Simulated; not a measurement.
## W$_{3}$N$_{4}$: computed property card

W3N4:
```cif
data_N4W3
_chemical_formula_sum 'N4 W3'
_space_group_name_H-M_alt 'P 1'
_space_group_IT_number 1
_cell_length_a 4.17907
_cell_length_b 4.17907
_cell_length_c 4.17907
_cell_angle_alpha 90.000
_cell_angle_beta 90.000
_cell_angle_gamma 90.000
loop_
_space_group_symop_operation_xyz
  'x, y, z'
loop_
_atom_site_label
_atom_site_type_symbol
_atom_site_fract_x
_atom_site_fract_y
_atom_site_fract_z
_atom_site_occupancy
N1 N 0.50000 0.50000 0.50000 1
N2 N 0.50000 0.00000 0.00000 1
N3 N 0.00000 0.50000 0.00000 1
N4 N 0.00000 0.00000 0.50000 1
W1 W 0.50000 0.50000 0.00000 1
W2 W 0.00000 0.50000 0.50000 1
W3 W 0.50000 0.00000 0.50000 1
```

Space group Pm-3m (No. 221); conventional cell a = b = c = 4.1791 Å, α = β = γ = 90.00°.

Method: PBEsol (plane waves, PAW). Geometry: relaxed at this level of theory. Other levels are named where they apply.

Cell and energy:

Volume per atom: 10.43 Å³
Density: 13.82 g/cm³
Formation energy from the elements (no fitted shifts): -0.23 eV/atom

Electronic structure:

Electronic character: metallic (no gap)
Density of states at the Fermi level: 0.41 states/eV per atom (mean over ±0.08 eV)
Gap with spin–orbit coupling: none (metallic)

Mechanics:

- Bulk modulus (Birch–Murnaghan fit) = 373 GPa
- Pressure derivative B′ = 4.4
- Elastic constants (relaxed ions, GPa) = C11 = 812, C12 = 154, C44 = 74.3
- Mechanical stability = stable (all eigenvalues of C positive)
- Hill bulk and shear moduli = 373 and 142 GPa
- Young's modulus = 378 GPa
- Poisson's ratio = 0.33
- Debye temperature from the elastic constants = 490 K

Phonons:

- Highest zone-centre frequency = 469 cm⁻¹
- Zone-centre stability = unstable, softest mode 322i cm⁻¹

The workflow started from an entry of the Crystallography Open Database (COD). Its standing as an ambient phase is unchecked. The PBEsol relaxation kept the symmetry of its start. No spin polarisation was allowed. As this level gives no gap, shear constants depend on the k-mesh and smearing (Fermi–Dirac, 0.1 eV here). As this level gives no gap, phonon frequencies hold no LO–TO term and depend on the k-mesh and smearing (Fermi–Dirac, 0.1 eV here). The references are the lowest solids computed at this level, not always the standard phases (solids in place of the gases). Scalar-relativistic: spin–orbit coupling is off unless named, which matters more the heavier the elements.

Potentials: the later of the program's two PAW sets.
